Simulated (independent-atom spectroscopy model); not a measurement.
**X-ray reflectivity of LiF / LiNbO₃ / GaN**

Simulated: specular X-ray reflectivity by Parratt recursion with Névot-Croce roughness and Henke factors; no beam divergence or background; θ is the grazing angle of incidence, not 2θ. Photon energy 8047.8 eV; layers from the top.

```
 layer  density (g/cm³)  thickness (nm)  roughness of its top (nm)
   LiF             2.55            17.9                       0.75
LiNbO₃             4.41            3.76                       0.27
   GaN             6.15       substrate                        0.6
```

(θ (°), log₁₀ R): (0.100, 0.00), (0.150, 0.00), (0.200, -0.01), (0.250, -0.03), (0.300, -0.10), (0.350, -0.66), (0.400, -2.33), (0.450, -2.11), (0.500, -2.12), (0.550, -2.61), (0.600, -3.16), (0.650, -3.38), (0.700, -3.75), (0.750, -3.36), (0.800, -3.15), (0.850, -3.39), (0.900, -4.42), (0.950, -3.94), (1.000, -3.46), (1.050, -3.52), (1.100, -4.02), (1.150, -4.47), (1.200, -3.97), (1.250, -3.89), (1.300, -4.17), (1.350, -4.81), (1.400, -4.75), (1.450, -4.49), (1.500, -4.59), (1.550, -5.03), (1.600, -5.78), (1.650, -5.52), (1.700, -5.26), (1.750, -5.28), (1.800, -5.50), (1.850, -5.89), (1.900, -5.82), (1.950, -5.51), (2.000, -5.42), (2.050, -5.54)

The reflectivity stays below one half from 0.35° on. Away from its ends the grid shows 7 minima deeper than 0.02 in log₁₀ R, and log₁₀ R is -5.5 at 2.05°.
